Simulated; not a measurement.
Data:

LiSn:
```cif
data_Li3Sn3
_chemical_formula_sum 'Li3 Sn3'
_space_group_name_H-M_alt 'P2/m'
_space_group_IT_number 10
_space_group_name_Hall '-P 2y'
_cell_length_a 5.16314
_cell_length_b 3.22838
_cell_length_c 7.80500
_cell_angle_alpha 90.000
_cell_angle_beta 105.743
_cell_angle_gamma 90.000
loop_
_atom_site_label
_atom_site_type_symbol
_atom_site_symmetry_multiplicity
_atom_site_Wyckoff_symbol
_atom_site_fract_x
_atom_site_fract_y
_atom_site_fract_z
_atom_site_occupancy
Li1 Li 2 n 0.26228 0.50000 0.32815 1
Li2 Li 1 e 0.50000 0.50000 0.00000 1
Sn1 Sn 2 m 0.24744 0.00000 0.66119 1
Sn2 Sn 1 a 0.00000 0.00000 0.00000 1
```

This is the PBE-relaxed structure.

All from PBE in a plane-wave PAW code, unless another level is named. Predict the formation energy from the elements (no fitted shifts).

-331 meV/atom.

Next, the density of states at the Fermi level?

0.29 states/eV per atom (mean over ±0.08 eV).

Next, the gap with spin–orbit coupling?

none (metallic).

The workflow started from a Materials Project entry (that database holds measured and hypothetical structures alike); the Crystallography Open Database files this formula in space group No. 10, but the cells were not matched. Whether it is the stable phase at ambient conditions was not checked. The PBE relaxation kept the symmetry of its start; whether a distortion lowers the energy is not shown. The references are the lowest solids computed at this level, not always the standard phases. Spin–orbit coupling is left out wherever it is not named.

Potentials: the later of the program's two PAW sets.
